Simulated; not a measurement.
## Two-dimensional Y₂C, first-principles data

Y2C:
```xyz
3
Lattice="3.5740 0.0000 0.0000 -1.7870 3.0952 0.0000 0.0000 0.0000 32.0000" Properties=species:S:1:pos:R:3 pbc="T T F"
Y      1.7870     1.0317    14.6627
C      0.0000     0.0000    16.0000
Y      0.0000     2.0635    17.3373
```
The layer is periodic in x and y and isolated along z.

Method: r²SCAN+D4 in a plane-wave PAW code. Lattice and atoms are relaxed at this level; other levels are named.

**Structure**

```json
{
  "In-plane lattice": "a = 3.574 Å",
  "distance_between_the_outermost_nuclei": "2.67 Å"
}
```

**Electronic structure**

```json
{
  "electronic_character": "metallic",
  "work_function": "3.97 eV"
}
```

Space group P-3m1 (1T M2X-type). The layer was typed in or built on a layer type; whether it exists free-standing was not checked. The r²SCAN+D4 relaxation kept the symmetry of its start; its stability against distortions is not shown here. The run is spin-polarised and ends with a small net moment of 0.15 μB per cell (absolute magnetisation 0.65 μB per cell); it was not shown to be the lowest magnetic state. Other orbital occupations within this spin state were not tried.

Potentials: the later of the program's two PAW sets.
